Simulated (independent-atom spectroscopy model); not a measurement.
Angle-resolved photoemission from 6.2 nm NbN on Al₂O₃

Model calculation of the angle-resolved photoelectron peak ratio of a uniform film on a substrate, with effective attenuation lengths from TPP-2M inelastic mean free paths (nominal band gaps) corrected for elastic scattering by the single-scattering albedo, Dirac-Hartree-Slater cross sections, magic-angle geometry in the dipole approximation. Angles are from the surface normal. Film NbN (8.17 g/cm³) on Al₂O₃ (3.95 g/cm³), photon energy 1486.7 eV, peaks Nb 3p3/2 (film) and O 1s (substrate).

Attenuation lengths: 1.47 nm for the film peak in the film, 1.28 nm for the substrate peak in the film and 2.06 nm in the substrate.

The ratio is R = R∞·[1 − exp(−d/(L_f cos θ))]/exp(−d/(L_s cos θ)), with L_f and L_s the first two lengths and R∞ = 0.8985 the ratio of the bulk signals, which holds the third.

```csv
emission angle (°),film/substrate ratio
0,113
10,122
20,155
30,241
```
